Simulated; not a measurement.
## Two-dimensional Te, first-principles data

Te:
```yaml
crystal:
  lattice:
    - [4.19446, 0.00000, 0.00000]
    - [-2.09723, 3.63251, 0.00000]
    - [0.00000, 0.00000, 34.00000]
  atoms:
    - { symbol: Te, position: [0.66667, 0.33333, 0.44671] }
    - { symbol: Te, position: [0.00000, 0.00000, 0.50000] }
    - { symbol: Te, position: [0.33333, 0.66667, 0.55329] }
```
The layer is periodic in x and y and isolated along z.

Method: DFT-r²SCAN+D4 with PAW potentials. Lattice and atoms are relaxed at this level; other levels are named.

Structure:

- In-plane lattice: a = 4.194 Å
- Distance between the outermost nuclei: 3.62 Å

Electronic structure:

Band gap: 0.86 eV (indirect)
Valence-band maximum: on the K–Γ line, 71 % of the way from K
Conduction-band minimum: at Γ
Ionisation potential (Kohn–Sham): 5.21 eV
Electron affinity (Kohn–Sham): 4.35 eV
Electron effective mass, in the valley at Γ: 0.11 mₑ
Hole effective mass, in the valley on the K–Γ line, 71 % of the way from K: 0.61 along x, 0.47 along y (mₑ), from the curvatures along x and y at the fractional k-point (−0.099, 0.195, 0). This valley lies oblique to x and y, so these are not its principal masses.
Electron effective mass with spin–orbit coupling, in the valley at Γ: 0.12 mₑ
Hole effective mass with spin–orbit coupling, in the valley on the Γ–M line, 31 % of the way from Γ: 0.80 along x, 0.16 along y (mₑ)
Gap with spin–orbit coupling: 0.52 eV
HSE06 gap on the r²SCAN+D4 cell: 1.05 eV
HSE06 ionisation potential: 5.34 eV

Space group P-3m1 (α-tellurene (1T)-type). The layer was typed in or built on a layer type; whether it exists free-standing was not checked. The r²SCAN+D4 relaxation kept the symmetry of its start; whether a distortion lowers the energy is not shown. Scalar-relativistic: spin–orbit coupling is off unless named, which matters more the heavier the elements.

Potentials: the later of the program's two PAW sets.
